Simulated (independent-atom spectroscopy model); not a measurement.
Calculated thin-foil intensities (RBEB ionisation, xraylib yields and rates) for an ideal detector. Only a fixed set of main lines is modelled (Kα, Kβ; from Sc Lℓ, Lη, Lα, Lβ1-4,6,15, Lγ1-3; from Gd Mα and Mβ, which are rough), and Siegbahn partners within 80 eV are merged at their weighted mean. Lines under 0.5 % are left out. Conditions: 200 keV beam, spectrum up to 20 keV.

Task: Which composition gives this spectrum?

| energy (keV) | relative intensity |
| --- | --- |
| 0.811 | 4.7 |
| 0.831 | 1.1 |
| 0.929 | 76.0 |
| 0.949 | 19.5 |
| 1.022 | 3.8 |
| 1.037 | 1.9 |
| 1.068 | 0.72 |
| 1.188 | 38.4 |
| 1.219 | 16.2 |
| 1.291 | 2.1 |
| 1.645 | 100.0 |
| 1.699 | 29.6 |
| 6.960 | 2.5 |
| 7.893 | 55.1 |
| 8.041 | 72.6 |
| 8.139 | 0.62 |
| 8.905 | 4.5 |
| 8.905 | 9.7 |
| 9.023 | 0.59 |
| 9.023 | 23.6 |
| 9.163 | 5.8 |
| 9.346 | 9.6 |
| 9.876 | 32.3 |
| 10.516 | 4.3 |
| 10.866 | 2.6 |
| 10.980 | 4.6 |

In this model the signal per atom, relative to the largest, is 0.570 for the peak at 0.929, 0.576 for the peak at 1.188, 1.00 for the peak at 1.645.

A. HfCuGe
B. Hf₂CuGe₄
C. Hf₃Cu₄Ge₂
D. HfCuGe₂

Result: C. Assignments: 0.811 Cu Lℓ, 0.831 Cu Lη, 0.929 Cu Lα1,2, 0.949 Cu Lβ1, 1.022 Cu Lβ3,4, 1.037 Ge Lℓ, 1.068 Ge Lη, 1.188 Ge Lα1,2, 1.219 Ge Lβ1, 1.291 Ge Lβ3,4, 1.645 Hf Mα1,2, 1.699 Hf Mβ, 6.960 Hf Lℓ, 7.893 Hf Lα1,2, 8.041 Cu Kα1,2, 8.139 Hf Lη, 8.905 Hf Lβ4, 8.905 Cu Kβ1,3, 9.023 Hf Lβ6, 9.023 Hf Lβ1, 9.163 Hf Lβ3, 9.346 Hf Lβ2,15, 9.876 Ge Kα1,2, 10.516 Hf Lγ1, 10.866 Hf Lγ2,3, 10.980 Ge Kβ1,3. Intensity over signal per atom gives Cu 76.0/0.570 ≈ 130, Ge 38.4/0.576 ≈ 67, Hf 100.0/1.00 ≈ 100, in the ratio 4 : 2 : 3.
